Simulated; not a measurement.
## Migration of Sn in CdS

Level of theory: DFT PBEsol, scalar-relativistic, plane waves, PAW. Run with 420 eV cutoff, 2×2×2 k-mesh, Gaussian smearing of 0.02 eV, no spin polarisation.

Host crystal, relaxed:

```
CELL_PARAMETERS angstrom
0.00000 2.91195 2.91195
2.91195 0.00000 2.91195
2.91195 2.91195 0.00000
ATOMIC_POSITIONS crystal
Cd 0.00000 0.00000 0.00000
S 0.25000 0.25000 0.25000
```

In a supercell of 16 host sites, Sn trades places with a neighbouring Cd vacancy, moving 4.12 Å between the relaxed ends. Climbing-image nudged elastic band at fixed cell with images 0 (start) to 6 (end), the path measured over all atoms, converged to 0.05 eV/Å; the order of the saddle wasn't checked, and the small cell leaves errors of about a tenth of an eV.

Supercell rows in host cell vectors: 0 -2 2; 0 0 2; -2 0 2. Sn was set at (0.000, 0.000, 0.000) of the host cell.

At the relaxed start Sn has 2 S at 2.42 Å, 2 S at 2.49 Å.

What barrier does the band give, and what surrounds the atom at the top?

1.48 eV at image 4, where Sn has 1 S at 2.49 Å, 2 S at 2.63 Å, 1 S at 2.96 Å, 1 S at 2.97 Å.

Cost: 1 run of about 22 core-minutes, on Intel Xeon Platinum 8175M (Skylake/Cascade Lake) (shared hosts).